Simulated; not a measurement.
Starting cell, NbAs (NbAs type, space group I4_1md):

```
NbAs
1.0
   -1.73679     1.73679     5.87436
    1.73679    -1.73679     5.87436
    1.73679     1.73679    -5.87436
Nb As
2 2
Cartesian
  0.00000   0.00000  11.73566
  0.00000   1.73679   2.92412
  0.00000   0.00000   4.90052
  1.73679   0.00000   1.96335
```

The atoms are displaced by Q × the pattern below (from a DFPT mode at Γ, largest move 1; Q in Å), at fixed cell. It is one choice among 2 degenerate patterns.

| atom | x | y | z |
|---|---|---|---|
| Nb1 | 0.000 | -0.841 | 0.000 |
| Nb2 | 0.000 | 0.972 | 0.000 |
| As3 | 0.000 | 0.837 | 0.000 |
| As4 | 0.000 | -1.000 | 0.000 |

All values below come from PBE (plane waves to 420 eV, PAW, scalar-relativistic). k mesh 19×19×19 (Γ-centred), Fermi-Dirac smearing 0.05 eV. E stands for the smeared free energy. With partly filled bands, energies and forces of such displacements shift with the k mesh and the smearing. At this level the bands of NbAs touch or barely overlap. NbAs is run without spin polarisation. NbAs was relaxed with its symmetry unable to fall. Relaxed NbAs has the space group of a phase filed in the COD or a table of measured cells, and wasn't matched to it further. ΔE is measured from the undisplaced structure. The last digit holds for this mesh only.

| Q (Å) | ΔE (meV/cell) |
|---|---|
| -0.1000 | 309.4 |
| -0.0833 | 214.3 |
| -0.0667 | withheld |
| -0.0500 | 76.8 |
| -0.0333 | 34.1 |
| -0.0167 | 8.5 |
| 0.0000 | 0.0 |
| 0.0167 | 8.5 |
| 0.0333 | 34.1 |
| 0.0500 | 76.8 |
| 0.0667 | withheld |
| 0.0833 | 214.3 |
| 0.1000 | 309.4 |

**Question.** Fit an even polynomial form (powers 2, 4) to the given rows and predict ΔE at Q = -0.0667.

**Answer.** Least squares on the 11 given rows: ΔE = (30700)·Q² + (24010)·Q⁴, in meV/cell with Q in Å; root-mean-square residual 0.07 meV/cell. At -0.0667 the fit gives 137.1 meV/cell; the calculation gives 136.9 meV/cell, and the difference of 0.2 comes from rounding Q to four decimals (the calculation was run at -0.06667), not from the form of the fit. The quadratic term alone would give 136.6 meV/cell.

(For displaced atoms, the force is minus the slope of the energy, and its curvature is a force constant, which sets phonon frequencies.)
